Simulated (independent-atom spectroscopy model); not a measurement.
X-ray reflectivity of GaP / SiO₂ / Si

Calculated: specular X-ray reflectivity by Parratt recursion with Névot-Croce roughness and Henke factors; no beam divergence or background; θ is the grazing angle of incidence, not 2θ. Photon energy 8047.8 eV; layers from the top.

```
layer  density (g/cm³)  thickness (nm)  roughness of its top (nm)
  GaP             4.04            1.78                       0.39
 SiO₂             1.93            13.6                       0.56
   Si             2.33       substrate                       0.88
```

| θ (°) | log₁₀ R |
| --- | --- |
| 0.1 | -0.01 |
| 0.15 | -0.02 |
| 0.2 | -0.04 |
| 0.25 | -1.44 |
| 0.3 | -1.34 |
| 0.35 | -1.57 |
| 0.4 | -1.92 |
| 0.45 | -2.21 |
| 0.5 | -2.30 |
| 0.55 | -2.33 |
| 0.6 | -2.42 |
| 0.65 | -2.59 |
| 0.7 | -2.77 |
| 0.75 | -2.88 |
| 0.8 | -2.92 |
| 0.85 | -2.97 |
| 0.9 | -3.07 |
| 0.95 | -3.20 |
| 1 | -3.33 |
| 1.05 | -3.41 |
| 1.1 | -3.46 |
| 1.15 | -3.53 |
| 1.2 | -3.63 |
| 1.25 | -3.75 |
| 1.3 | -3.86 |
| 1.35 | -3.94 |
| 1.4 | -4.01 |
| 1.45 | -4.09 |
| 1.5 | -4.20 |
| 1.55 | -4.31 |
| 1.6 | -4.42 |
| 1.65 | -4.51 |
| 1.7 | -4.59 |
| 1.75 | -4.69 |
| 1.8 | -4.80 |
| 1.85 | -4.91 |
| 1.9 | -5.01 |
| 1.95 | -5.11 |
| 2 | -5.20 |
| 2.05 | -5.29 |

The reflectivity stays below one half from 0.25° on. Away from its ends the grid shows 1 minimum deeper than 0.02 in log₁₀ R, and log₁₀ R is -5.3 at 2.05°.
